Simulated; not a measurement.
The relaxed structure here is a generated cell of Hg: the first start was made by placing the elements on the sites of a structure type, and the end was not matched to a known phase here, so it may be hypothetical.

The end point of a relaxation of Hg. Space group P6/mmm (No. 191). Method: r2SCAN (plane waves to 500 eV, PAW, scalar-relativistic).

```xyz
3
Lattice="5.4399 0.0000 0.0000 -2.7199 4.7111 0.0000 0.0000 0.0000 3.1803" Properties=species:S:1:pos:R:3 pbc="T T T"
Hg     0.0000     0.0000     0.0000
Hg     0.0000     3.1407     1.5901
Hg     2.7199     1.5704     1.5901
```

- Volume per atom: 27.17 Å³
- Band gap: no gap (metallic)
- Density of states at the Fermi level: about 0.19 states/eV/atom (0.05 eV Fermi–Dirac broadening, 10×10×15 k-mesh)
- Shortest distances: Hg–Hg 3.14 Å
- k-mesh: 10×10×15

Band energies at high-symmetry points (eV from the Fermi level; labels of this space group; no spin-orbit coupling), from −5 eV up to 1.6 eV:

```json
[
 {"point": "Γ", "energies": "-1.65 -1.26"},
 {"point": "M", "energies": "-2.06 -0.95"},
 {"point": "K", "energies": "–"},
 {"point": "A", "energies": "-3.42 -2.81"},
 {"point": "L", "energies": "-1.88 -1.76 -1.22 -0.24"},
 {"point": "H", "energies": "-1.43 -1.43 -1.03 -0.26 0.63 0.63"}
]
```

No spin polarisation in the result.

The run could not lose the symmetry of its start: the end is stationary, and may be a saddle point rather than a minimum.

All atoms sit on sites fixed by symmetry, so only the cell could relax.
